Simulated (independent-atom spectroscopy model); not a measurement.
X-ray reflectivity of BN / Sn / SnO₂ / BaTiO₃ / SiO₂

Model calculation of the specular X-ray reflectivity by Parratt recursion with Névot-Croce roughness and Henke factors; no beam divergence or background; θ is the grazing angle of incidence, not 2θ. Photon energy 17479.3 eV; layers from the top.

```
 layer  density (g/cm³)  thickness (nm)  roughness of its top (nm)
    BN             1.84            3.21                       0.64
    Sn             7.05            36.6                       0.63
  SnO₂             6.38             8.5                       0.87
BaTiO₃             5.63            23.6                       0.43
  SiO₂              2.2       substrate                       0.67
```

```tsv
θ (°)	log₁₀ R
0.06	-0.01
0.07	-0.01
0.08	-0.01
0.09	-0.01
0.1	-0.01
0.11	-0.02
0.12	-0.02
0.13	-0.03
0.14	-0.04
0.15	-0.06
0.16	-0.15
0.17	-0.70
0.18	-1.14
0.19	-1.06
0.2	-1.40
0.21	-1.62
0.22	-1.58
0.23	-1.79
0.24	-2.21
0.25	-1.86
0.26	-2.74
0.27	-2.21
0.28	-3.44
0.29	-2.33
0.3	-2.38
0.31	-4.77
0.32	-2.68
0.33	-3.20
0.34	-3.13
0.35	-2.82
0.36	-4.42
0.37	-3.00
0.38	-2.98
0.39	-4.89
0.4	-3.11
0.41	-3.32
0.42	-3.84
0.43	-3.20
0.44	-3.91
0.45	-3.46
```

The reflectivity stays below one half from 0.17° on. Away from its ends the grid shows 11 minima deeper than 0.02 in log₁₀ R, and log₁₀ R is -3.5 at 0.45°. Above the critical angle this step would barely resolve the fastest fringes.
